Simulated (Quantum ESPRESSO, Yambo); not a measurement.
**PbS: DFT and GW levels**

```
PbS
1.0
    2.08526     1.20392     3.40725
   -2.08526     1.20392     3.40725
    0.00000    -2.40785     3.40725
S Pb
1 1
Direct
  0.52486   0.52486   0.52486
  0.01953   0.01953   0.01953
```

Cell and atoms were relaxed with PBEsol from Materials Project entry mp-1057015, within its symmetry.

Starting point: PBE (stringent potentials; pw.x of Quantum ESPRESSO, ONCV potentials, scalar-relativistic). G0W0 in Yambo: 4×4×4 Γ-centred k mesh, bands 5 to 233 and a 15 Ry block in the screening, 233 bands in G with the Bruneval-Gonze terminator, plasmon pole fitted at 27.2 eV.

| Property | Result |
|---|---|
| PBE gap along the band path | 0.32 eV |
| PBE gap between the mesh's edge points (L → L) | 0.32 eV |
| G0W0 gap between the same points | 0.60 eV |

```tsv
k point	band	E PBE (eV)	E QP (eV)	shift (eV)	Z
Γ	VB	-2.26	-3.01	-0.75	0.77
Γ	CB	5.22	5.26	0.04	0.79
L	VB	0.00	-0.53	-0.53	0.79
L	CB	0.32	0.07	-0.25	0.81
F	VB	-3.56	-4.33	-0.78	0.76
F	CB	3.76	3.49	-0.27	0.81
B	VB	-1.07	-1.74	-0.66	0.78
B	CB	2.17	2.10	-0.08	0.81
```

Energies count from the PBE valence-band maximum.

Nearest settings tried, and what they do to the gap: 123 bands in G: +2 meV; 123 bands in W, 123 bands in G: -25 meV; 9 Ry block (175 vectors against 333): -54 meV. Not varied: mesh. So the settings aren't converged at that level.

Spin-orbit coupling is left out; with 6p states at a band edge it can lower the gap by many tenths of an eV, most of a small gap. So small a PBE gap in heavy elements may be inverted, where one-shot corrections to single bands mislead.

This is not the ordinary phase of the substance; no match was found in the copy of COD used, and its stability was not checked.
